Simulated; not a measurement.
A starting guess for GaN:

```xyz
4
Lattice="2.9470 0.0000 0.0000 0.0000 2.9470 0.0000 0.0000 0.0000 5.1891" Properties=species:S:1:pos:R:3 pbc="T T T"
Ga     0.0000     1.4735     0.0000
Ga     1.4735     0.0000     2.5945
N      0.0000     0.0000     1.2973
N      0.0000     0.0000     3.8918
```

Task: What pressure does the unnamed program at the PBE level (PAW) find here?

Result: 16.2 GPa.

Task: Cell and atoms are relaxed under the start's symmetry. What changes?

Result: The volume grows by 9.9 % and the energy changes by -52 meV/atom; space group P4_2/mmc. Structure at the end of this first relaxation, on a coarse k-mesh:
```xyz
4
Lattice="3.0494 0.0000 0.0000 0.0000 3.0494 0.0000 0.0000 0.0000 5.3263" Properties=species:S:1:pos:R:3 pbc="T T T"
Ga     0.0000     1.5247     0.0000
Ga     1.5247     0.0000     2.6632
N      0.0000     0.0000     1.3316
N      0.0000     0.0000     3.9948
```

The cell is a constructed one: a structure type filled with these elements; neither database checked (COD, Materials Project) lists it. It is not the phase usual at ambient conditions (space group No. 186, 216). The cell was relaxed with PBE under the symmetry of its start; whether a distortion lowers the energy is not shown.

Potentials: the later of the program's two PAW sets.
